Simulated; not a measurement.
N:
```
CELL_PARAMETERS angstrom
      3.79662     0.00000     0.00000
     -1.89831     3.28797     0.00000
      0.00000     0.00000     7.48975
ATOMIC_POSITIONS crystal
  N  0.33333 0.66667 0.32358
  N  0.66667 0.33333 0.67642
  N  0.66667 0.33333 0.82358
  N  0.33333 0.66667 0.17642
```

Relaxed with PBE+D3(BJ). Special points in fractions of this cell's reciprocal vectors: Γ (0.000, 0.000, 0.000); M (0.500, 0.000, 0.000); K (0.333, 0.333, 0.000); A (0.000, 0.000, 0.500); L (0.500, 0.000, 0.500); H (0.333, 0.333, 0.500).

Problem. List the band energies nearest the valence-band maximum at these points for the unnamed program at the PBE+D3(BJ) level (PAW).

Solution. In eV from the valence-band maximum; about four levels below and three above (degenerate sets whole), none deeper than 8.9 eV; points with the same levels are listed once.

```tsv
k	below	above
Γ	-1.44 -1.44 -1.09 0.00	8.17 8.17 8.47 8.47
M	-1.64 -1.53 -0.43 -0.10	7.12 7.76 7.84
K	-1.86 -1.86 -1.76 -0.23 -0.23	7.19 7.73 7.73
A	-1.47 -1.47 -1.47 -1.47 -0.50 -0.50	8.32 8.32 8.32 8.32
L	-1.59 -1.59 -0.29 -0.29	7.45 7.45 8.15 8.15
H	-1.82 -1.82 -0.27 -0.27	7.67 7.67 7.77 7.77
```

Space group P6_3/mmc. The first step of the workflow began from a Materials Project structure, measured or hypothetical; the Crystallography Open Database copy checked does not list it. It is not the usual solid phase (space group No. 205). Symmetry was held in the PBE+D3(BJ) relaxation; its stability against distortions is not shown here. The substance is a gas or liquid at ambient conditions.

Potentials: the later of the program's two PAW sets.
